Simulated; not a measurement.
### Question
Each is relaxed and computed with PBE (plane waves, PAW). Which is the only metal?
(A) HfS2, anatase
(B) GeS2, R-3m (Ge on 3a, S on 6c)
(C) BaHfO3, cubic perovskite
(D) HfGe2, P6/mmm (Hf on 1a, Ge on 2d)

### Answer
D, HfGe2, P6/mmm (Hf on 1a, Ge on 2d). HfGe2: metal; GeS2: gap 0.67 eV (indirect); HfS2: gap 0.70 eV (indirect); BaHfO3: gap 3.62 eV (indirect). Constructed cells (a structure type filled with these elements, in neither database checked): HfGe2, P6/mmm (Hf on 1a, Ge on 2d); GeS2, R-3m (Ge on 3a, S on 6c); HfS2, anatase. Weakly bound layers, chains or molecules computed without a dispersion correction, so cells and soft constants are ill determined: GeS2, R-3m (Ge on 3a, S on 6c). All cells were relaxed under the symmetry of their starts (and spin orders); stability against distortions was not tested throughout. Rows with no word on spin ran without spin polarisation. Scalar-relativistic: spin–orbit coupling is off unless named, which matters more the heavier the elements.

Potentials: the later of the program's two PAW sets.
